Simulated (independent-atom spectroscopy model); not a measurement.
Calculated core-loss signals from Born partial cross sections, each subshell integrated from its own tabulated edge; fine structure, white lines and giant resonances are missing. Listed are K, p, d and f edges from 35 to 3200 eV; where a pair is split by more than 0.35 of the window only the lower edge is given, and overlap of windows is ignored. Conditions: 80 keV beam, collection semi-angle 10 mrad, window 50 eV.

Task: Every element of the compound shows at least one peak. Which elements are present, and in what ratio?

| edge (eV) | relative intensity |
| --- | --- |
| 89 | 100.0 |
| 454 | 61.7 |
| 1022 | 2.0 |

In this model the signal per atom, relative to the largest, is 1.00 for the peak at 89, 0.308 for the peak at 454.

Result: Ti₂Zn. Assignments: 89 Zn M2,3, 454 Ti L2,3, 1022 Zn L3. Intensity over signal per atom gives Zn 100.0/1.00 ≈ 100, Ti 61.7/0.308 ≈ 200, in the ratio 1 : 2.
